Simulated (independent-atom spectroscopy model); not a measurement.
Simulated ion backscattering from a thin film (Rutherford cross sections with L'Ecuyer screening, mean atomic weights, no energy loss or resonances); ideal resolution, and atoms about as light as the ion give no peak. Conditions: 1.5 MeV ⁴He ions, scattering angle 160°.

Q: Which composition gives this spectrum?

```
energy (keV)  relative intensity
         556                24.5
        1130               100.0
        1174                44.9
```

In this model the signal per atom, relative to the largest, is 0.0682 for the peak at 556, 0.742 for the peak at 1130, 1.00 for the peak at 1174.

A. Mn₂CuO₄
B. Mn₄CuO₈
C. Mn₄Cu₃O₁₂
D. Mn₃CuO₈

A: D. Assignments: 556 O, 1130 Mn, 1174 Cu. Intensity over signal per atom gives O 24.5/0.0682 ≈ 360, Mn 100.0/0.742 ≈ 130, Cu 44.9/1.00 ≈ 45, in the ratio 8 : 3 : 1.
